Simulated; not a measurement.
The slice is one period of a {100} plane through atoms; its size isn't given.

Level of theory: r2SCAN (plane waves to 500 eV, PAW, scalar-relativistic). Near the nuclei the fields are pseudised (PAW); where an atom keeps semicore shells as valence, they peak there.

```
|@@@%*=-::::::-------::::::-=*%@@|
|@@%#+=-:::::::::-:::::::::-=+#%@|
|%%#*=-:::::::::::::::::::::-=*#%|
|**+=--:::::::::::::::::::::--=+*|
|===--:::::::::::::::::::::::--==|
|---:::::::::::::::::::::::::::--|
|-::::::::::...........::::::::::|
|::::::::.................:::::::|
|::::::::.................:::::::|
|::::::::.................:::::::|
|:::::::......       ......::::::|
|-::::::.....         .....::::::|
|--:::::....           ....:::::-|
|--:::::....           ....:::::-|
|--:::::....           ....:::::-|
|---::::....           ....::::--|
|--:::::....           ....:::::-|
|--:::::....           ....:::::-|
|--:::::....           ....:::::-|
|-::::::.....         .....::::::|
|:::::::......       ......::::::|
|::::::::.................:::::::|
|::::::::.................:::::::|
|::::::::.................:::::::|
|-::::::::::...........::::::::::|
|---:::::::::::::::::::::::::::--|
|===--:::::::::::::::::::::::--==|
|**+=--:::::::::::::::::::::--=+*|
|%%#*=-:::::::::::::::::::::-=*#%|
|@@%#+=-:::::::::-:::::::::-=+#%@|
|@@@%*=-::::::-------::::::-=*%@@|
|@@@%*=--::::---------::::--=*%@@|
```
Scale: ten equal steps from -1.99 (start of ' ') to 1.50 (end of '@'), in the order ' .:-=+*#%@'. Values: log₁₀ of the valence density in e/Å³. The map has 32 points along u (one character each, u = 0 at the left) and 32 along v (v = 0 in the bottom row). The scale is logarithmic, as a density can span decades between atoms and voids.

```
|xxxx+:  :*%@@@@@@@@@@@%*:  :+xxx|
|xxx*=.  :*%@@@@@@@@@@@%*:  .=*xx|
|xx*+:   :+#%%%@@%@@%%%#+:   :+*x|
|++=:.  .:=*##%%%%%%%##*=:.  .:=+|
|::.    .:-=+**#####**+=-:.    .:|
|      ..::--=+++*+++=--::..     |
|    ......::--=====--::......   |
|:::::::......:::::::......::::::|
|***+=-:..    .......    ..:-=+**|
|%%%#*=-:.               .:-=*#%%|
|@@@%#+-:.               .:-+#%@@|
|@@@%#*=-.               .-=*#%@@|
|@@@%%*+-:.             .:-+*%%@@|
|@@@@%#+=:.             .:=+#%@@@|
|@@@@%#+=:.             .:=+#%@@@|
|@@@%%#*=:.             .:=*#%%@@|
|@@@@%#+=:.             .:=+#%@@@|
|@@@@%#+=:.             .:=+#%@@@|
|@@@%%*+-:.             .:-+*%%@@|
|@@@%#*=-.               .-=*#%@@|
|@@@%#+-:.               .:-+#%@@|
|%%%#*=-:.               .:-=*#%%|
|***+=-:..    .......    ..:-=+**|
|:::::::......:::::::......::::::|
|    ......::--=====--::......   |
|      ..::--=+++*+++=--::..     |
|::.    .:-=+**#####**+=-:.    .:|
|++=:.  .:=*##%%%%%%%##*=:.  .:=+|
|xx*+:   :+#%%%@@%@@%%%#+:   :+*x|
|xxx*=.  :*%@@@@@@@@@@@%*:  .=*xx|
|xxxx+:  :*%@@@@@@@@@@@%*:  :+xxx|
|xxxx+:  :*%@@@@@@@@@@@%*:  :+xxx|
```
Scale: ten equal steps from 0.01 (start of ' ') to 0.69 (end of '@'), in the order ' .:-=+*#%@'. Values: electron localisation function (ELF). The map has 32 points along u (one character each, u = 0 at the left) and 32 along v (v = 0 in the bottom row). Points within 0.5 Å of a nucleus are blanked (x), as the pseudised field means little there.

Q: Which relaxed crystal do these maps come from?
A) hypothetical BiB (zinc blende)
B) ZnSe (zinc blende)
C) MgTe (zinc blende)

A: C, MgTe (zinc blende). Atoms on the slice: Mg at (0.00, 0.00)

All were relaxed with their symmetry unable to fall. BiB was placed on the zincblende prototype; in this space group it isn't among the measured cells at hand, so it is a hypothetical phase, unless it forms under other conditions. Spin-orbit coupling is left out. This structure of MgTe comes from the Materials Project and wasn't matched to a measured cell, so whether it has been observed is unchecked; the measured ambient cells at hand have space group No. 186.
